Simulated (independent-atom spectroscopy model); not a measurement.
# X-ray reflectivity of Nb / Si

Calculated: specular X-ray reflectivity by Parratt recursion with Névot-Croce roughness and Henke factors; no beam divergence or background; θ is the grazing angle of incidence, not 2θ. Photon energy 10000 eV; layers from the top.

```
layer  density (g/cm³)  thickness (nm)  roughness of its top (nm)
   Nb              7.6            7.05                       0.97
   Si             2.33       substrate                       0.47
```

(θ (°), log₁₀ R): (0.100, -0.01), (0.150, -0.02), (0.200, -0.11), (0.250, -0.25), (0.300, -0.44), (0.350, -0.70), (0.400, -1.04), (0.450, -1.47), (0.500, -2.05), (0.550, -2.98), (0.600, -4.14), (0.650, -3.05), (0.700, -2.81), (0.750, -2.79), (0.800, -2.89), (0.850, -3.09), (0.900, -3.37), (0.950, -3.76), (1.000, -4.25), (1.050, -4.59), (1.100, -4.46), (1.150, -4.31), (1.200, -4.26), (1.250, -4.30), (1.300, -4.41), (1.350, -4.57), (1.400, -4.76), (1.450, -4.96), (1.500, -5.12), (1.550, -5.22), (1.600, -5.29), (1.650, -5.34), (1.700, -5.41), (1.750, -5.50), (1.800, -5.60), (1.850, -5.72), (1.900, -5.84), (1.950, -5.96), (2.000, -6.07), (2.050, -6.17), (2.100, -6.27), (2.150, -6.37), (2.200, -6.47), (2.250, -6.57), (2.300, -6.68), (2.350, -6.79), (2.400, -6.90), (2.450, -7.01), (2.500, -7.12), (2.550, -7.23), (2.600, -7.34), (2.650, -7.45), (2.700, -7.56), (2.750, -7.68), (2.800, -7.79), (2.850, -7.91), (2.900, -8.02), (2.950, -8.14), (3.000, -8.26), (3.050, -8.38)

The reflectivity stays below one half from 0.3° on. Away from its ends the grid shows 2 minima deeper than 0.02 in log₁₀ R, and log₁₀ R is -8.4 at 3.05°.
